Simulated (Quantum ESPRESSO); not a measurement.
# Quadrupole interaction in CaTiF₆

```
CELL_PARAMETERS angstrom
      2.78497     1.60790     4.77097
     -2.78497     1.60790     4.77097
      0.00000    -3.21581     4.77097
ATOMIC_POSITIONS crystal
  Ca 0.50000 0.50000 0.50000
  Ti 0.00000 0.00000 0.00000
  F  0.31659 0.77640 0.13423
  F  0.68341 0.22360 0.86577
  F  0.13423 0.31659 0.77640
  F  0.86577 0.68341 0.22360
  F  0.77640 0.13423 0.31659
  F  0.22360 0.86577 0.68341
```
The geometry is a computed Materials Project entry, not a measured one. It is CaTiF6 in R-3; whether this form has been observed was not checked. Stability against distortions was not tested. Forces on the atoms reach 0.14 eV/Å at this level. The run has no spin polarisation.

Convention: |Vzz| is the largest principal value, η_Q = (Vxx − Vyy)/Vzz, |C_Q| = |eQVzz/h|. Cores are frozen. Against all-electron runs on small test molecules, this scheme's |Vzz| missed by −6 to +4 % (−29 % in KF) on F.

Quadrupole moments taken as inputs (sizes, barn, from the tables of PySCF and pymatgen): ⁴³Ca 0.0408, ⁴⁷Ti 0.302.

What do the calculations give at each independent site (field gradients by the PAW reconstruction of the field gradient on a scalar-relativistic PBE ground state (a modified build of Quantum ESPRESSO, JTH datasets), 22.5 Ha, k-mesh 5×5×5 through Γ)?


```csv
site,site symmetry,Vzz (a.u.),η_Q,∣C_Q∣ (MHz)
Ca (atom 1),-3,under 0.02,–,under 0.19 (⁴³Ca)
Ti (atom 2),-3,under 0.02,–,under 1.4 (⁴⁷Ti)
"F (atoms 3, 4, 5, 6, 7, 8)",1,0.608,0.08,–
```
